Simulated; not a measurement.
LaGa2 in space group P6/mmm (No. 191; La on 1a, Ga on 2d), PBE in a plane-wave PAW code, all energies at zero smearing, with the estimated change up to a 700 eV cutoff added, with one set of potentials and settings (totals compare only within such a set). Cell of 3 atoms (1 La, 2 Ga): -13818.464 eV.

| element | reference phase | E (eV/atom) |
|---|---|---|
| La | P6_3/mmc, 4 atoms in the cell | -6250.3045 |
| Ga | Cmce, 4 atoms in the cell | -3783.0259 |

Formation energy per atom, worked out: (-13818.464 − 1×(-6250.3045) − 2×(-3783.0259))/3 = -0.703 eV/atom (-68 kJ per mol of atoms), at 0 K, without zero-point energy or fitted corrections.

The first step of the workflow began from a Materials Project structure, measured or hypothetical; the Crystallography Open Database files this formula in space group No. 191, but the cells were not matched. Its standing as an ambient phase is unchecked. The cell was relaxed with PBE under the symmetry of its start; whether a distortion lowers the energy is not shown. The references are the lowest solids computed at this level, not always the standard phases. Scalar-relativistic: spin–orbit coupling is off unless named, which matters more the heavier the elements.

Potentials: the earlier of the program's two PAW sets.
